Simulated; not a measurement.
With the unnamed program at the PBE level (PAW), RuSe$_{2}$ in the cubic phase (Pa-3; Ru on 4a, Se on 8c) relaxes to a = 5.998 Å. Ru has 6 nearest neighbours from 2.49 Å (octahedral); Se has 4 nearest neighbours from 2.49 Å (tetrahedral). Against the elements it lies at -0.42 eV/atom, with no fitted shifts.

It is gapped at this level: 0.26 eV (indirect). The valence maximum lies on the Γ–X line, 82 % of the way from Γ and the conduction minimum at Γ.

The workflow started from a Materials Project entry (that database holds measured and hypothetical structures alike); the Crystallography Open Database files this formula in space group No. 205, but the cells were not matched. Whether it is the stable phase at ambient conditions was not checked. The PBE relaxation kept the symmetry of its start; its stability against distortions is not shown here. The run is not spin-polarised. The references are the lowest solids computed at this level, not always the standard phases. Spin–orbit coupling is left out wherever it is not named.

Potentials: the earlier of the program's two PAW sets.
